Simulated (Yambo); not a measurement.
Yambo run on a free-standing WSe2 monolayer (symmetry P-6m2, slab cell 16.3 Å high). The wavefunctions come from this Quantum ESPRESSO step (PBE, PseudoDojo stringent norm-conserving files, scalar-relativistic):

```
&CONTROL
  calculation = 'nscf'
  pseudo_dir = './pseudo'
  outdir = './out'
/
&SYSTEM
  ibrav = 0
  nat = 3
  ntyp = 2
  ecutwfc = 104.0
  ecutrho = 416.0
  occupations = 'fixed'
  force_symmorphic = .true.
  nbnd = 123
  assume_isolated = '2D'
/
&ELECTRONS
  conv_thr = 3.0000000000000004e-09
  diago_full_acc = .true.
  diago_thr_init = 1e-08
/
ATOMIC_SPECIES
Se 78.9710 Se.upf
W 183.8400 W.upf
CELL_PARAMETERS angstrom
  3.286589353839   0.000000000000   0.000000000000
 -1.643294676920   2.846269872232   0.000000000000
  0.000000000000   0.000000000000  16.300000000000
ATOMIC_POSITIONS crystal
Se   0.333333333000   0.666666667000  -0.103392435800
Se   0.333333333000   0.666666667000   0.103392435800
W   0.666666666333   0.333333333667  -0.000000000000
K_POINTS automatic
6 6 1 0 0 0
```

Yambo input:

```
rim_cut
gw0
dyson
el_el_corr
HF_and_locXC
ppa
em1d
rim_w
RandQpts= 1000000
RandGvec= 2 Ry
CUTGeo= "slab z"
EXXRLvcs= 104 Ry
VXCRLvcs= 416 Ry
Chimod= "HARTREE"
% BndsRnXp
 20 | 122 |
%
NGsBlkXp= 6 Ry
% LongDrXp
 1.0 | 1.0 | 0.0 |
%
RandGvecW= 1000 mRy
PPAPntXp= 27.2114 eV
% GbndRnge
 1 | 122 |
%
GTermKind= "BG"
DysSolver= "n"
ExtendOut
% QPkrange
 1 | 1 | 31 | 32 |
 4 | 4 | 31 | 32 |
 5 | 5 | 31 | 32 |
 7 | 7 | 31 | 32 |
%
```

k points by index: 1 = Γ, 4 = M, 5 = (0.167, 0.167), 7 = K.

Resulting energies as the program prints them:

```
#    K-point    Band    Eo [eV]    E [eV]    E-Eo [eV]    Vxc [eV]    Vnlxc [eV]    Sc|Eo [eV]    Sc|E [eV]    dSc/dw|Eo [eV]    Re(Z)    Im(Z)
#
    1    31    -0.426967    -0.507433    -0.080466    -14.60381    -15.40546    0.694415    0.721190    -9.032087    0.750780    -0.003195
    1    32    2.984669    3.809627    0.824958    -15.98011    -11.52646    -3.355602    -3.628695    -9.004159    0.751358    -0.003323
    4    31    -0.874633    -1.123134    -0.248501    -14.98835    -16.99298    1.675441    1.756138    -8.826832    0.755057    -0.003216
    4    32    2.473028    3.405700    0.932673    -17.37128    -12.13682    -3.973877    -4.301784    -9.563251    0.739936    -0.003202
    5    31    -0.798794    -0.808080    -0.009286    -15.54596    -16.60313    1.044653    1.047876    -9.236684    0.746567    -0.003124
    5    32    1.649942    2.329243    0.679301    -14.53034    -10.52363    -3.105955    -3.327409    -8.866742    0.754220    -0.003307
    7    31    0.000000    0.014290    0.014290    -15.23301    -15.54871    0.334720    0.329993    -9.106167    0.749250    -0.003128
    7    32    1.669290    2.468992    0.799702    -16.28299    -11.94547    -3.264639    -3.537820    -9.291906    0.745436    -0.003208
```
(The two width columns are left out.) Convergence of these settings isn't established.

Spin-orbit coupling is not included.

Geometry relaxed with PBE+D3(BJ).
